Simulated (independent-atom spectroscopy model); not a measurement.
Simulated for a thin specimen: atoms × partial cross section (first Born approximation, Dirac-Hartree-Slater continuum), single scattering, no white lines or giant resonances. Listed are K, p, d and f edges from 35 to 3200 eV; where a pair is split by more than 0.35 of the window only the lower edge is given, and overlap of windows is ignored. Conditions: 300 keV beam, collection semi-angle 20 mrad, window 50 eV.

Q: Which composition gives this spectrum?

```tsv
edge (eV)	relative intensity
47	100.0
121	8.0
284	3.9
639	7.0
1217	0.34
```

In this model the signal per atom, relative to the largest, is 1.00 for the peak at 47, 0.240 for the peak at 121, 0.118 for the peak at 284.

A. Mn₂Ge₃C₂
B. Mn₂GeC
C. Mn₃GeC
D. Mn₂Ge₃C

A: C. Assignments: 47 Mn M2,3, 121 Ge M2,3, 284 C K, 639 Mn L2,3, 1217 Ge L3. Intensity over signal per atom gives Mn 100.0/1.00 ≈ 100, Ge 8.0/0.240 ≈ 33, C 3.9/0.118 ≈ 33, in the ratio 3 : 1 : 1.
